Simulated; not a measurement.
Property card for two-dimensional Zr2F2N

Zr₂F₂N:
```
CELL_PARAMETERS angstrom
      3.29705     0.00000     0.00000
     -1.64853     2.85533     0.00000
      0.00000     0.00000    36.00000
ATOMIC_POSITIONS crystal
  F  0.33333 0.66667 0.43086
  Zr 0.66667 0.33333 0.46773
  N  0.00000 0.00000 0.50000
  Zr 0.33333 0.66667 0.53227
  F  0.66667 0.33333 0.56914
```
The layer is periodic in x and y and isolated along z.

Method: PBE in a plane-wave PAW code. Lattice and atoms are relaxed at this level; other levels are named.

Structure:

| Quantity | Result |
|---|---|
| In-plane lattice | a = 3.297 Å |
| Distance between the outermost nuclei | 4.98 Å |

Electronic structure:

| Property | Value |
|---|---|
| Electronic character | metallic |
| Work function | 3.59 eV |
| Gap with spin–orbit coupling | none |

Phonons:

| Item | Result |
|---|---|
| Highest zone-centre frequency | 75.0 meV |
| Dynamical stability at Γ | no clearly imaginary mode |

Space group P-3m1 (M2XT2 MXene (fcc sites)-type). The layer was typed in or built on a layer type; whether it exists free-standing was not checked. The PBE relaxation kept the symmetry of its start. The workflow began spin-polarised and lost its moments. As this level gives no gap, phonon frequencies hold no LO–TO term and depend on the k-mesh and smearing (Fermi–Dirac, 0.1 eV here). Scalar-relativistic: spin–orbit coupling is off unless named, which matters more the heavier the elements.

Potentials: the later of the program's two PAW sets.
